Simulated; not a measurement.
**Bands of TlClO₄**

```
CELL_PARAMETERS angstrom
0.00000 3.80500 3.80500
3.80500 0.00000 3.80500
3.80500 3.80500 0.00000
ATOMIC_POSITIONS crystal
Tl 0.50000 0.50000 0.50000
Cl 0.00000 0.00000 0.00000
O 0.12700 0.12700 0.12700
O 0.61900 0.12700 0.12700
O 0.12700 0.12700 0.61900
O 0.12700 0.61900 0.12700
```

Atom numbers follow the list: Tl1, Cl2, O3, O4, O5, O6.

The cell is a database entry far from equilibrium at this level of theory, probably a faulty or high-pressure entry; it serves as a test geometry alone. It is an old determination, and later ones may differ.

No spin–orbit coupling, which matters for the heavy atoms here.

Level of theory: DFT, LDA, all-electron LAPW, scalar-relativistic.

Sampling and basis: a Γ-centred 5×5×5 k mesh, Fermi–Dirac smearing of 0.01 eV, basis error target 0.5 meV/atom, no spin polarisation.

Points in fractions of the reciprocal vectors of this cell: Γ (0, 0, 0), X (-0.5, -0.5, 0), U (-0.375, -0.375, 0.25), K (-0.375, 0, 0.375), L (0, 0, 0.5), W (-0.5, -0.25, 0.25). The path joins them by straight lines in the order Γ–X–U–K–Γ–L–W–X; legs that retrace an earlier one aren't tabulated. Energies are in eV from the top of the valence band.

Task: Is there a gap?

Result: 1.17 eV.

Task: List the levels between -5 and 5 eV at the symmetry points.

Result: 
Γ: -2.45, -2.10 (×2), -1.52 (×3), -0.01 (×3), 1.17, 3.85 (×3)
X: -3.79, -2.58, -2.15 (×2), -1.49, -0.81, -0.41 (×2), -0.40, 2.83, 3.89, 4.81 (×2)
U: -3.85, -2.43, -2.24, -1.89, -1.43, -0.76, -0.75, -0.50, -0.32, 2.78, 4.09, 4.74, 4.80
K: -3.85, -2.43, -2.24, -1.89, -1.43, -0.76, -0.75, -0.50, -0.32, 2.78, 4.09, 4.74, 4.80
L: -3.75, -2.16 (×2), -1.62 (×2), -0.89, -0.61 (×2), 0.00, 2.10, 4.27, 4.56 (×2)
W: -3.87, -2.46, -2.15, -1.98, -1.39, -0.78, -0.59, -0.56, -0.48, 2.86, 4.13, 4.62, 4.92

Run time: the run behind this (6 atoms in its input) needed 76 s of wall time on 2 threads of Intel Xeon 6975P-C (Granite Rapids), with a peak memory of 0.74 GiB. The command was `dft run input.yaml --threads 2 --pin off --max-ram 5120MiB --backend cpu --events-out ev --progress --plain --runs-dir out`. The host was shared with other jobs. The program was a development build.
